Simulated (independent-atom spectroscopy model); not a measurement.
**Ion backscattering of Nb₃Te₃As**

Material: Nb₃Te₃As, density 7.119 g/cm³ (from a DFT-relaxed cell). Simulated ion backscattering from a thin film (Rutherford cross sections with L'Ecuyer screening, mean atomic weights, no energy loss or resonances); ideal resolution, and atoms about as light as the ion give no peak.

Conditions: 3 MeV ⁷Li ions, scattering angle 150°.

```
energy (keV)  assignment  relative intensity  kinematic factor  cross section (b/sr)
        2113          As                13.3            0.7043                  1.59
        2262          Nb                62.0            0.7540                  2.46
        2443          Te               100.0            0.8143                  3.96
```

Question: How do the shares of the listed intensity compare with the atomic fractions?

Answer: Te: 57.0 % of the intensity, 42.9 % of the atoms; Nb: 35.4 % of the intensity, 42.9 % of the atoms; As: 7.6 % of the intensity, 14.3 % of the atoms. The Rutherford cross section grows roughly as Z².
